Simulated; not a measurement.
A starting guess for Nd2HgS4:

```xyz
14
Lattice="0.0000 5.7245 5.7245 5.7245 0.0000 5.7245 5.7245 5.7245 0.0000" Properties=species:S:1:pos:R:3 pbc="T T T"
Nd     4.2934     7.1556     4.2934
Nd     7.1556     7.1556     7.1556
Nd     7.1556     4.2934     4.2934
Nd     4.2934     4.2934     7.1556
Hg     2.8622     2.8622     2.8622
Hg     0.0000     0.0000     0.0000
S      9.9378     9.9378     9.9378
S      4.3734     7.0756     7.0756
S      7.2357     7.2357     9.9378
S      7.0756     4.3734     7.0756
S      9.9378     7.2357     7.2357
S      4.3734     4.3734     4.3734
S      7.2357     9.9378     7.2357
S      7.0756     7.0756     4.3734
```
Starting moments (μB, in the order of the atoms Nd Nd Nd Nd Hg Hg S S S S S S S S): 3.0 3.0 3.0 3.0 0.0 0.0 0.0 0.0 0.0 0.0 0.0 0.0 0.0 0.0.

**Question.** What pressure and largest force component does PBE in a plane-wave PAW code find here?

**Answer.** 2.3 GPa and 0.11 eV/Å.

**Question.** Cell and atoms are relaxed under the start's symmetry. What changes?

**Answer.** The volume grows by 3.7 % and the energy changes by -7 meV/atom; space group Fd-3m. Structure at the end of this first relaxation, on a coarse k-mesh:
```xyz
14
Lattice="0.0000 5.7949 5.7949 5.7949 0.0000 5.7949 5.7949 5.7949 0.0000" Properties=species:S:1:pos:R:3 pbc="T T T"
Nd     4.3462     7.2436     4.3462
Nd     7.2436     7.2436     7.2436
Nd     7.2436     4.3462     4.3462
Nd     4.3462     4.3462     7.2436
Hg     2.8974     2.8974     2.8974
Hg     0.0000     0.0000     0.0000
S     10.0627    10.0627    10.0627
S      4.4245     7.1652     7.1652
S      7.3220     7.3220    10.0627
S      7.1652     4.4245     7.1652
S     10.0627     7.3220     7.3220
S      4.4245     4.4245     4.4245
S      7.3220    10.0627     7.3220
S      7.1652     7.1652     4.4245
```

The start of the workflow was typed in or built on a structure type; neither database checked (COD, Materials Project) lists it. Its standing as an ambient phase is unchecked. The PBE relaxation kept the symmetry of its start; whether a distortion lowers the energy is not shown. The runs shown start from the moments given; the last run of the workflow is ferromagnetic, the only order run, not a proven ground state. Caveat: open 4f shells can settle in a state that is not the lowest. No Hubbard U is applied. Spin–orbit coupling is left out wherever it is not named.

Potentials: the later of the program's two PAW sets.
